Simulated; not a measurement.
Given:

RbCl:
```cif
data_ClRb
_chemical_formula_sum 'Rb1 Cl1'
_space_group_name_H-M_alt 'P 1'
_space_group_IT_number 1
_cell_length_a 3.88706
_cell_length_b 3.88706
_cell_length_c 3.88706
_cell_angle_alpha 90.000
_cell_angle_beta 90.000
_cell_angle_gamma 90.000
loop_
_space_group_symop_operation_xyz
  'x, y, z'
loop_
_atom_site_label
_atom_site_type_symbol
_atom_site_fract_x
_atom_site_fract_y
_atom_site_fract_z
_atom_site_occupancy
Rb1 Rb 0.00000 0.00000 0.00000 1
Cl1 Cl 0.50000 0.50000 0.50000 1
```

This is the PBEsol-relaxed structure.

Q: All from plane-wave PAW PBEsol, unless another level is named. Predict the formation energy from the elements (no fitted shifts).

A: -1.90 eV/atom.

Q: And the electron effective mass with spin–orbit coupling?

A: 0.36 mₑ (isotropic).

Q: And the weight of the valence-edge state by species (Voronoi cells)?

A: Cl 98 %, Rb 2 %.

Q: And the weight of the conduction-edge state by species (Voronoi cells)?

A: Rb 55 %, Cl 45 %.

Q: And the valence-band maximum?

A: at M.

Space group Pm-3m (CsCl type). The workflow started from a Materials Project entry (that database holds measured and hypothetical structures alike); the Crystallography Open Database files this formula in space group No. 221, but the cells were not matched. It is not the phase usual at ambient conditions (space group No. 225). The cell was relaxed with PBEsol under the symmetry of its start; whether a distortion lowers the energy is not shown. The references are the lowest solids computed at this level, not always the standard phases (solids in place of the gases). Scalar-relativistic: spin–orbit coupling is off unless named, which matters more the heavier the elements.

Potentials: the later of the program's two PAW sets.

Edges and masses are those of Kohn–Sham bands, whose gap is no quasiparticle gap.
